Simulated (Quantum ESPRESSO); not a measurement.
## Band energies of BeTe

```
BeTe
1.0
    3.95085     0.00000     0.00000
   -1.97542     3.42154     0.00000
    0.00000     0.00000     6.51767
Be Te
2 2
Cartesian
  1.97542   1.14051   3.26314
  0.00000   2.28102   0.00430
  1.97542   1.14051   5.69866
  0.00000   2.28102   2.43983
```

norm-conserving PBE (stringent potentials; Quantum ESPRESSO, 107 Ry, without SOC); path ΓMKΓALHA,LM,KH; energies in eV from the valence-band maximum.

```csv
k (1/Å),point,band 24,band 25,band 26,band 27,band 28,band 29,band 30,band 31
0.00,Γ,-1.27,-1.27,-0.19,0.00,0.00,2.80,3.37,3.37
0.23,,-2.21,-1.58,-0.98,-0.40,-0.22,3.01,3.68,3.73
0.57,,-4.32,-3.37,-2.41,-1.43,-0.92,2.46,4.07,4.42
0.80,,-4.46,-4.04,-2.72,-2.26,-1.21,2.22,3.83,4.35
0.92,M,-4.60,-3.92,-2.76,-2.43,-1.25,2.19,3.80,4.31
1.18,,-4.48,-3.84,-3.47,-2.55,-2.16,2.86,3.71,5.26
1.45,K,-4.47,-4.47,-3.07,-3.07,-2.98,2.27,6.08,6.08
1.77,,-4.31,-4.04,-3.36,-2.19,-1.99,2.93,4.75,5.05
1.98,,-3.84,-3.32,-2.41,-1.33,-1.21,3.52,3.87,4.34
2.30,,-2.07,-1.61,-0.81,-0.37,-0.23,3.22,3.34,3.68
2.51,Γ,-1.27,-1.27,-0.19,0.00,0.00,2.80,3.37,3.37
2.63,,-1.23,-1.23,-0.60,-0.07,-0.07,2.83,3.44,3.44
2.87,,-2.51,-0.95,-0.95,-0.48,-0.48,3.07,3.49,3.89
2.99,A,-3.50,-0.73,-0.73,-0.73,-0.73,3.26,3.26,4.23
3.19,,-3.49,-1.42,-1.42,-0.96,-0.96,3.57,3.57,4.38
3.40,,-3.78,-2.30,-2.30,-1.43,-1.43,3.14,3.14,4.97
3.70,,-5.11,-2.25,-2.25,-2.01,-2.01,2.58,2.58,3.79
3.91,L,-5.49,-2.14,-2.14,-2.13,-2.13,2.49,2.49,3.42
4.23,,-5.27,-3.44,-3.44,-1.83,-1.83,3.16,3.16,4.83
4.44,H,-5.11,-3.98,-3.98,-1.76,-1.76,3.29,3.29,4.84
4.70,,-5.01,-3.37,-3.37,-1.92,-1.92,3.39,3.39,5.27
4.97,,-4.18,-2.43,-2.43,-2.04,-2.04,3.84,3.84,4.50
5.15,,-3.62,-2.09,-2.09,-1.43,-1.43,3.93,3.93,4.12
5.41,,-3.49,-0.88,-0.88,-0.78,-0.78,3.39,3.39,4.20
5.50,A,-3.50,-0.73,-0.73,-0.73,-0.73,3.26,3.26,4.23
5.50,L,-5.49,-2.14,-2.14,-2.13,-2.13,2.49,2.49,3.42
5.79,,-4.89,-3.45,-2.65,-2.10,-1.45,2.30,2.90,4.21
5.98,M,-4.60,-3.92,-2.76,-2.43,-1.25,2.19,3.80,4.31
5.98,K,-4.47,-4.47,-3.07,-3.07,-2.98,2.27,6.08,6.08
6.17,,-4.76,-4.54,-3.22,-2.58,-2.58,2.76,4.75,4.75
6.46,H,-5.11,-3.98,-3.98,-1.76,-1.76,3.29,3.29,4.84
```

The PBE gap is indirect, 2.19 eV, from Γ to M; the smallest direct gap is 2.80 eV.

Spin-orbit coupling is left out, which matters for elements this heavy: edges can move by tenths of an eV.

Geometry relaxed with PBEsol.

This is not the ordinary phase of the substance; no match was found in the copy of COD used, and its stability was not checked.
